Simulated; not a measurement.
Relaxed HfSi$_{2}$ (C49 type, space group Cmcm):

```
HfSi2
1.0
    1.82509    -7.17553     0.00000
    1.82509     7.17553     0.00000
    0.00000     0.00000     3.63517
Si Hf
4 2
Direct
  0.94477   0.05523   0.75000
  0.05523   0.94477   0.25000
  0.24986   0.75014   0.75000
  0.75014   0.24986   0.25000
  0.60475   0.39525   0.75000
  0.39525   0.60475   0.25000
```

In each cell atom 6 (Hf, nearest neighbour Si at 2.672 Å; its periodic images, 3.6 Å or more away, move with it) moves by s·(1.000, 0.000, 0.000) (along Cartesian x), the rest being held.

Method: PBEsol (plane waves to 420 eV, PAW, scalar-relativistic). k mesh 11×11×10 (Γ-centred), Fermi-Dirac smearing 0.05 eV. Energies are smeared free energies. Compression counts positive. With partly filled bands, energies and forces of such displacements shift with the k mesh and the smearing. F∥ is the force on the atom along that direction. F⊥ is the part of the force across the line. HfSi2 is run without spin polarisation. HfSi2 was relaxed with its symmetry unable to fall. Relaxed HfSi2 has the space group of a phase filed in the COD or a table of measured cells, and wasn't matched to it further. Spin-orbit coupling is left out, though Hf is heavy. The PAW data are the program's earlier set. ΔE is measured from the undisplaced structure.

```json
[
 {"s (Å)": "-0.800", "ΔE (meV/cell)": "4462", "F∥ (eV/Å)": "10.964", "P (GPa)": "18.3", "|F⊥| (eV/Å)": "2.095"},
 {"s (Å)": "-0.640", "ΔE (meV/cell)": "2855", "F∥ (eV/Å)": "9.017", "P (GPa)": "12.5", "|F⊥| (eV/Å)": "1.362"},
 {"s (Å)": "-0.480", "ΔE (meV/cell)": "1596", "F∥ (eV/Å)": "6.701", "P (GPa)": "7.4", "|F⊥| (eV/Å)": "0.727"},
 {"s (Å)": "-0.320", "ΔE (meV/cell)": "707", "F∥ (eV/Å)": "4.432", "P (GPa)": "3.4", "|F⊥| (eV/Å)": "0.300"},
 {"s (Å)": "-0.160", "ΔE (meV/cell)": "176", "F∥ (eV/Å)": "2.204", "P (GPa)": "0.8", "|F⊥| (eV/Å)": "0.067"},
 {"s (Å)": "0.000", "ΔE (meV/cell)": "0", "F∥ (eV/Å)": "0.000", "P (GPa)": "0.0", "|F⊥| (eV/Å)": "0.015"},
 {"s (Å)": "0.160", "ΔE (meV/cell)": "176", "F∥ (eV/Å)": "-2.204", "P (GPa)": "0.8", "|F⊥| (eV/Å)": "0.067"},
 {"s (Å)": "0.320", "ΔE (meV/cell)": "707", "F∥ (eV/Å)": "-4.432", "P (GPa)": "3.4", "|F⊥| (eV/Å)": "0.300"},
 {"s (Å)": "0.480", "ΔE (meV/cell)": "1596", "F∥ (eV/Å)": "-6.701", "P (GPa)": "7.4", "|F⊥| (eV/Å)": "0.727"},
 {"s (Å)": "0.640", "ΔE (meV/cell)": "2855", "F∥ (eV/Å)": "-9.017", "P (GPa)": "12.5", "|F⊥| (eV/Å)": "1.362"},
 {"s (Å)": "0.800", "ΔE (meV/cell)": "4462", "F∥ (eV/Å)": "-10.964", "P (GPa)": "18.3", "|F⊥| (eV/Å)": "2.095"}
]
```

Derived quantities:

```
Quantity                                                                                                                                           Result
--------------------------------------------------------  -----------------------------------------------------------------------------------------------
Energy at s = 0.800 Å                                                                                                                       4462 meV/cell
Force along the line at s = -0.800 Å                                                                                                            11.0 eV/Å
Symmetry of the curve                                                                                                       even: the same for both signs
Shape of the curve                                                                         a single well with its minimum at or next to zero displacement
Force constant k = d²E/ds² at s = 0 (finite differences)                                                                                       13.7 eV/Å²
Harmonic estimate at the end of the scan                  ½ks² = 4400 meV/cell against the computed 4462 meV/cell, so the well is close to harmonic there
```

The 11 points together took about 23 core-minutes (a rough figure).

(For displaced atoms, the force is minus the slope of the energy, and its curvature is a force constant, which sets phonon frequencies.)
